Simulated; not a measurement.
Input:

MnPt:
```yaml
crystal:
  lattice:
    - [3.89273, 0.00000, 0.00000]
    - [0.00000, 3.89273, 0.00000]
    - [0.00000, 0.00000, 3.68287]
  atoms:
    - { symbol: Mn, position: [0.00000, 0.00000, 0.00000] }
    - { symbol: Mn, position: [0.50000, 0.50000, 0.00000] }
    - { symbol: Pt, position: [0.50000, 0.00000, 0.50000] }
    - { symbol: Pt, position: [0.00000, 0.50000, 0.50000] }
```
The run is spin-polarised.

This is the PBEsol-relaxed structure.

Task: All from plane-wave PAW PBEsol, unless another level is named. Predict the magnetic order.

Result: antiferromagnetic.

Space group P4/mmm (L1₀ or tetragonal B2). The start of the workflow was typed in or built on a structure type; the Crystallography Open Database files this formula in space group No. 123, but the cells were not matched. Whether it is the stable phase at ambient conditions was not checked. The PBEsol relaxation kept the symmetry of its start, as lowered by the spin order; its stability against distortions is not shown here. The final state is antiferromagnetic, chosen from 5 collinear starts compared on coarse meshes (ties went to the first, and starts can fall back to one state), not a proven ground state. Scalar-relativistic: spin–orbit coupling is off unless named, which matters more the heavier the elements.

Potentials: the later of the program's two PAW sets.
